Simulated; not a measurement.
## Notes on ZrP2

```
P Zr
1.0
    -2.14815    2.14815    2.74312
     2.14815   -2.14815    2.74312
     2.14815    2.14815   -2.74312
P Zr
2 1
Direct
  0.75000 0.25000 0.50000
  0.25000 0.75000 0.50000
  0.00000 0.00000 0.00000
```

Level: r2SCAN, no spin polarisation; 500 eV; 8×8×8 Γ-centred mesh; fermi-dirac occupations (width 0.0106 eV); the program, fixed geometry.

- Stress: The pressure is 25.9 GPa (compression positive), so with the atoms held at these fractions the cell would first expand. The principal stresses 15.5, 31.1, 31.1 GPa differ, so its shape would change too.
- Formation energy: -0.21 eV an atom against the elements' usual phases (free molecules for gases, crystals otherwise, with no correction for O₂ or N₂), so it is bound against them; other compounds may still compete. Relaxing would lower it.
- Charges: Bader charges in e: Zr +1.69, P -0.84. In the mean Zr gives up most and P takes most.
- Electronic structure: It is a metal, with about 1.9 states/eV a cell as the mean within 0.25 eV of the Fermi level, mostly P p (56 %) and Zr d (34 %).

Origin: a known structure type with other elements, at an estimated volume, so it need not be a known compound. Caveats: many states at the Fermi level without spin polarisation, so a magnetic state may lie lower; atoms or cell far from equilibrium.

The run behind this (3 atoms in its input) took 26 s of wall time on one thread (processor not recorded). The program was a development build.
